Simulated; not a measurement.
## PaHg₃ in the AuCu3-type structure

Computed with an electronic-structure code (plane waves, PAW, 420 eV cutoff): PBEsol, scalar-relativistic, collinear spin, Γ-centred 8×8×8 mesh, 0.05 eV Gaussian smearing; PAW files: the program's generated set soft_2.

Space group Pm-3m (No. 221). a = 4.541 Å, b = 4.541 Å, c = 4.541 Å, α = 90.00°, β = 90.00°, γ = 90.00°
```
atom  site  symmetry       x       y       z
  Pa    1a      m-3m  0.0000  0.0000  0.0000
  Hg    3c    4/mm.m  0.0000  0.5000  0.5000
```

The start was a prototype's sites filled with these elements, not a measured cell.

Magnetic state: ferromagnetic, site spin moments Pa 0.76 μB.

The cell above was scaled in volume, its shape and atoms being fixed by the lattice's symmetry. Energies are counted from the cell above.

The cell is relaxed to zero pressure at this level.

```
V (Å³/atom)  ΔE (meV/atom)  P from the stress (GPa)
     22.473          11.37                     4.03
     22.942           2.82                     1.93
     23.410           0.00                     0.08
     23.878           2.21                    -1.54
     24.346           8.88                    -2.97
```

Do the energies and the pressures agree? Compare −ΔE/ΔV between neighbouring points (1 meV/Å³ = 0.1602 GPa) with the mean of their pressures.

```csv
interval (Å³/atom),−ΔE/ΔV (GPa),mean P (GPa)
22.47 to 22.94,2.9,3.0
22.94 to 23.41,1.0,1.0
23.41 to 23.88,-0.8,-0.7
23.88 to 24.35,-2.3,-2.3
```
They differ by 0.05 GPa at most.

What do the two routes give for V0, B0 and B0′?

A third-order Birch–Murnaghan fit of the energies: V0 = 23.43 Å³/atom, B0 = 86 GPa, B0′ = 5.3. A polynomial of P in ln V, with B = −dP/d ln V at P = 0: V0 = 23.43 Å³/atom, B0 = 86 GPa, B0′ = 5.5.

The largest spin moment goes from 0.62 to 0.87 μB along the curve.

B0·V0 = 85.9 GPa × 23.43 Å³ = 12.56 eV/atom sets the scale: near the minimum ΔE ≈ ½ B0 V0 x², with x = V/V0 − 1, and a pressure of 0.9 GPa squeezes the volume by about 1 %. At the ends of the curve: x = −4.1 % predicts 10.4 meV/atom and the run gives 11.4; x = +3.9 % predicts 9.6 meV/atom and the run gives 8.9. The lopsidedness is anharmonic: atoms resist being pushed together more than being pulled apart.

The moment grows with the volume: wider spacing narrows the bands, and exchange then polarises them more fully.

Spin–orbit coupling, which matters for such heavy elements, is left out. The run wasn't fully tested for a lower electronic state. Site moments are of spin, integrated over atomic spheres. No antiparallel order was tried. The run is a metal.

Run times: 5 of the runs behind this (inputs of 4 atoms) took 8 to 20 s of wall time each (median 11 s), on 4 threads (processor not recorded). The program was a development build.
